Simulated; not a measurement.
Phonons of a relaxed structure of Ca by density-functional perturbation theory (low response-accuracy setting, no LO–TO term) at Γ and zone-boundary points with q components 0 or ½ of the primitive reciprocal vectors. Method: r2SCAN (plane waves to 500 eV, PAW, scalar-relativistic). Γ-centred k-mesh 12×12×12, Fermi–Dirac smearing 0.05 eV. The values are rounded to 5 cm⁻¹; in metals and narrow-gap cells they move by 10 % and more with mesh and smearing.

```yaml
crystal:
  lattice:
    - [0.00000, 2.78331, 2.78331]
    - [2.78331, 0.00000, 2.78331]
    - [2.78331, 2.78331, 0.00000]
  atoms:
    - { symbol: Ca, position: [0.00000, 0.00000, 0.00000] }
```

Space group Fm-3m (No. 225), fcc (Cu type).

| q | wavenumbers (cm⁻¹; i marks imaginary) |
|---|---|
| Γ | 0 (×3) |
| L (½, 0, 0) | 75 (×2), 160 |
| X (½, ½, 0) | 130 (×2), 170 |

No instability shows at these points (nothing beyond 15i cm⁻¹, the threshold used here). Other wavevectors were not sampled, so this does not prove stability.

No spin polarisation in the result.
